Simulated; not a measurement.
ZrS2 in the fluorite structure, relaxed with r2SCAN, was run under altered settings. All numbers are computed, without spin polarisation but where a row says otherwise.

```
CELL_PARAMETERS angstrom
0.00000 3.12836 3.12836
3.12836 0.00000 3.12836
3.12836 3.12836 0.00000
ATOMIC_POSITIONS crystal
Zr 0.00000 0.00000 0.00000
S 0.25000 0.25000 0.25000
S 0.75000 0.75000 0.75000
```

The base run's other keys:
```yaml
kpoints:
  mp_grid: { grid: [4, 4, 4] }
hamiltonian:
  xc: hse06
scf:
  occupations: { method: fermi_dirac, width: 0.02 }
  n_extra_bands: 4
```

It takes 19 iterations with 1243 plane waves at 420 eV and 8 k points, and leaves a mean stress of -1.35 GPa. The gap over this mesh is 0.586 eV.

Outcomes, with energy and stress as changes against the base:
```csv
setting,outcome,ΔF (meV/atom),Δ mean stress (GPa),gap on the mesh (eV),iterations
"PBE hybrid, exx coeff 0.3, omega 0.3 1/Å",converged,–,-0.1,0.562,19
"PBE hybrid, exx coeff 0.1, omega 0.1 1/Å",converged,–,+1.0,0.204,16
"PBE hybrid, exx coeff 0.75, omega 0.3 1/Å",converged,–,-2.6,1.754,23
"PBE hybrid, exx coeff 0.35, omega 0.1 1/Å",converged,–,-0.8,1.326,23
"kpoints.mp_grid.shift: [0, 0, 0.5]","converged, warned",-4.8,-0.1,1.499,17
"kpoints.mp_grid.grid: [2, 2, 2]",converged,+180,+2.2,0.455,45
```
A dash marks a value that wasn't obtained or can't be compared. Stress is positive in compression. 

- PBE hybrid, exx coeff 0.75, omega 0.3 1/Å. That is 75 % exact exchange, screened with ω = 0.3 1/Å, against HSE06's 25 % screened at 0.208 1/Å. The mean stress moves by -2.6 GPa and the gap on the mesh by +1.168 eV (to 1.754). Totals of different functionals aren't comparable.
- PBE hybrid, exx coeff 0.35, omega 0.1 1/Å. That is 35 % exact exchange, screened with ω = 0.1 1/Å, against HSE06's 25 % screened at 0.208 1/Å. The mean stress moves by -0.8 GPa and the gap on the mesh by +0.739 eV (to 1.326). Totals of different functionals aren't comparable. The program warns that on this mesh the truncation of the exchange isn't bounded, so part of the change can be an error of the mesh.
- kpoints.mp_grid.shift: [0, 0, 0.5]. The free energy moves by -4.8 meV an atom, the mean stress by -0.1 GPa and the gap on the mesh by +0.913 eV (to 1.499). The mesh breaks the crystal's symmetry, so the stress, and any force that symmetry no longer fixes, lose it too. The gap changes mostly because other points are sampled; a mesh that misses a band edge overestimates it. Warned: symmetry narrowed by mesh.
- kpoints.mp_grid.grid: [2, 2, 2]. The free energy moves by +180 meV an atom, the mean stress by +2.2 GPa and the gap on the mesh by -0.132 eV (to 0.455). The mesh is too coarse.

The stress of a hybrid is loosely converged in these runs.

The meshes of the hybrids are coarse, so their gaps aren't converged to the digits shown.

Run times: 7 timed runs behind this (inputs of 3 atoms) took 3 to 7.4 s of wall time each (median 6.3 s), on 4 threads (processor not recorded). Of these: HSE06 single point, 6.3 s. Launch command: `dft run input.yaml --threads 4 --pin off --max-ram 3686MiB --backend cpu --events-out ev --progress --plain --runs-dir out`. The program was a development build.
